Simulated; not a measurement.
The start is a hypothetical structure of In2Ag from a database (Materials Project; I4/mcm, each Ag in a plane with its four In neighbours), not the known CuAl2-type phase of AgIn2. Cell shape, volume and atoms are optimised at zero target pressure with PBEsol (plane waves to 420 eV, PAW, scalar-relativistic). The first steps use a coarse 7×7×7 k-mesh.

The start:
```yaml
crystal:
  lattice:
    - [-3.74960, 3.74960, 2.74562]
    - [3.74960, -3.74960, 2.74562]
    - [3.74960, 3.74960, -2.74562]
  atoms:
    - { symbol: In, position: [0.14905, 0.64905, 0.79810] }
    - { symbol: In, position: [0.85095, 0.35095, 0.20190] }
    - { symbol: In, position: [0.64905, 0.85095, 0.50000] }
    - { symbol: In, position: [0.35095, 0.14905, 0.50000] }
    - { symbol: Ag, position: [0.00000, 0.00000, 0.00000] }
    - { symbol: Ag, position: [0.50000, 0.50000, 0.00000] }
```

Initial pressure: -3.9 GPa (negative: the cell is under tension)
Largest initial force: 0.02 eV/Å, on In1, In2, In3, In4 (atoms numbered as listed)
Volume change: -8.6 %, from 25.73 to 23.53 Å³/atom
Shortest distances (start → end): The closest pairs of elements (up to four, under 3.6 Å), start → end: Ag–Ag 2.75 → 2.67 Å; Ag–In 2.86 → 2.77 Å; In–In 3.16 → 3.05 Å
Optimiser moves: 10

Final values are on a 11×11×11 k-mesh of the relaxed cell. No spin polarisation in the result.

The run could not lose the symmetry of its start.
